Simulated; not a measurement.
LiBr (rock salt, Fm-3m) at seven volumes, PBEsol in a plane-wave PAW code, scaled uniformly. One row is withheld.

```csv
V (Å³/atom),P (GPa),gap on the k-mesh (eV)
18.021,3.35,5.46
18.615,2.04,5.29
19.209,?,?
19.803,0.00,4.98
20.398,-0.80,4.85
20.992,-1.48,4.73
21.586,-2.05,4.62
```

**Question.** Fit the shown pressures and predict the withheld one.

**Answer.** P = (3/2)B₀(x^(7/2) − x^(5/2))[1 + (3/4)(B′ − 4)(x − 1)] with x = (V₀/V)^(2/3). Least squares on the six rows gives V₀ = 19.801 Å³/atom, B₀ = 28.8 GPa, B′ = 4.46. At V = 19.209, x = 1.0204 and P = 0.94 GPa. The run itself gave 0.94 GPa.

**Question.** Do the same for the gap.

**Answer.** A parabola in y = ln(V/V₀) gives E_g = 4.98 + (-4.6)y + (5)y² eV; at y = -0.0304 that is 5.13 eV. The run gave 5.13 eV.

The PBEsol relaxation kept the symmetry of its start. Spin–orbit coupling is left out wherever it is not named.

Potentials: the later of the program's two PAW sets.
